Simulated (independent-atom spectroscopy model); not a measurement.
X-ray fluorescence of NaBiPCO₇

Material: NaBiPCO₇, density 3.56 g/cm³ (from a DFT-relaxed cell). Calculated with the Sherman equation for a thick sample under monochromatic light: primary fluorescence only, ideal detector. Only a fixed set of main lines is modelled (Kα, Kβ; from Sc Lℓ, Lη, Lα, Lβ1-4,6,15, Lγ1-3; from Gd Mα and Mβ, which are rough), and Siegbahn partners within 80 eV are merged at their weighted mean. Lines under 1 keV or 0.3 % are left out.

Conditions: 17.479 keV photons, incidence 45°, take-off 45° from the surface.

| energy (keV) | assignment | relative intensity | depth (μm) |
| --- | --- | --- | --- |
| 2.422 | Bi Mα1,2 | 2.6 | 2.3 |
| 2.525 | Bi Mβ | 1.6 | 2.5 |
| 9.419 | Bi Lℓ | 4.9 | 12 |
| 10.731 | Bi Lα2 | 11.2 | 15 |
| 10.839 | Bi Lα1 | 100.0 | 15 |
| 11.712 | Bi Lη | 1.9 | 16 |
| 12.480 | Bi Lβ6 | 1.7 | 17 |
| 12.691 | Bi Lβ4 | 6.1 | 18 |
| 12.976 | Bi Lβ2,15 | 26.2 | 18 |
| 13.024 | Bi Lβ1 | 77.1 | 18 |
| 13.211 | Bi Lβ3 | 6.8 | 18 |
| 15.248 | Bi Lγ1 | 13.3 | 15 |
| 15.582 | Bi Lγ2 | 1.4 | 16 |
| 15.709 | Bi Lγ3 | 1.6 | 16 |

The depth is the 1/e sampling depth of each line in this geometry.

No peak is listed for Na, P, C, O: its lines are not excited, lie outside the range or fall under the cut.
